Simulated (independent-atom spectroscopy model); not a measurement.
Simulated ion backscattering from a thin film (Rutherford cross sections with L'Ecuyer screening, mean atomic weights, no energy loss or resonances); ideal resolution, and atoms about as light as the ion give no peak. Conditions: 2 MeV ⁴He ions, scattering angle 170°.

Problem. Which composition gives this spectrum?

```
energy (keV)  relative intensity
        1617                49.3
        1726               100.0
        1781                70.9
```

In this model the signal per atom, relative to the largest, is 0.348 for the peak at 1617, 0.705 for the peak at 1726, 1.00 for the peak at 1781.

A. BaAgAs
B. Ba₂Ag₂As
C. BaAg₂As₂
D. Ba₂Ag₄As

Solution. C. Assignments: 1617 As, 1726 Ag, 1781 Ba. Intensity over signal per atom gives As 49.3/0.348 ≈ 140, Ag 100.0/0.705 ≈ 140, Ba 70.9/1.00 ≈ 71, in the ratio 2 : 2 : 1.
